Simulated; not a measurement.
## AuCu3-type AcSn₃

Computed with an electronic-structure code (plane waves, PAW, 600 eV cutoff): PBEsol, scalar-relativistic, no spin polarisation, 6×6×6 k-mesh, Gaussian smearing of 0.05 eV. The datasets are the program's generated set soft_2.

```
CELL_PARAMETERS angstrom
4.84243 0.00000 0.00000
0.00000 4.84243 0.00000
0.00000 0.00000 4.84243
ATOMIC_POSITIONS crystal
Ac 0.00000 0.00000 0.00000
Sn 0.00000 0.50000 0.50000
Sn 0.50000 0.50000 0.00000
Sn 0.50000 0.00000 0.50000
```

This is a trial structure made by placing the elements on a prototype's sites, so it needn't be the stable form.

The cell is relaxed to zero pressure at this level.

The cell has space group Pm-3m (read at 0.01 Å). In it the stress is 0.01, 0.01, 0.01, 0.00, 0.00, 0.00 GPa and the largest force component 0.000 eV/Å. Each change below starts from this cell, without further relaxation. Stress is in GPa, positive in compression, in the order xx, yy, zz, yz, xz, xy; energies are counted from the cell above and are free energies with the smearing's entropy, which match forces and stress in a metal.

Problem. What happens when atom 4 (Sn) is moved by 0.05 Å along y?

Solution. The energy changes by 1.1 meV per cell, and the force on it along the shift is -0.0435 eV/Å (−F/u = 0.87 eV/Å²). Stress: 0.02, 0.05, 0.02, 0.00, 0.00, 0.00.
| atom | Fx (eV/Å) | Fy | Fz |
| --- | --- | --- | --- |
| Ac1 | 0.000 | -0.022 | 0.000 |
| Sn2 | 0.000 | 0.033 | 0.000 |
| Sn3 | 0.000 | 0.033 | 0.000 |
| Sn4 | 0.000 | -0.043 | 0.000 |
In a harmonic crystal the energy would rise by −½F·u = ½ × 0.87 × 0.05² eV = 1.1 meV, which matches.

Problem. What stress follows from an engineering strain of 3 % in yz, atoms carried along?

Solution. 0.11, 0.07, 0.07, -1.20, 0.00, 0.00 GPa; the energy changes by 11.6 meV per cell.
The change of the stress over the strain gives a clamped-atom stiffness of about 40 GPa for this component.
In a harmonic crystal the energy would rise by V(½Cε² − σ₀ε), with σ₀ the stress of the unstrained cell, = 12.8 meV, close to the run's value; the rest is anharmonic or numerical.

For elements this heavy, spin–orbit coupling would shift levels and gaps; it isn't included here.

Time and hardware: 3 timed runs behind this (PBEsol single point; inputs of 4 atoms) took 10 to 14 s of wall time each, on 4 threads (processor not recorded). The program was a development build.
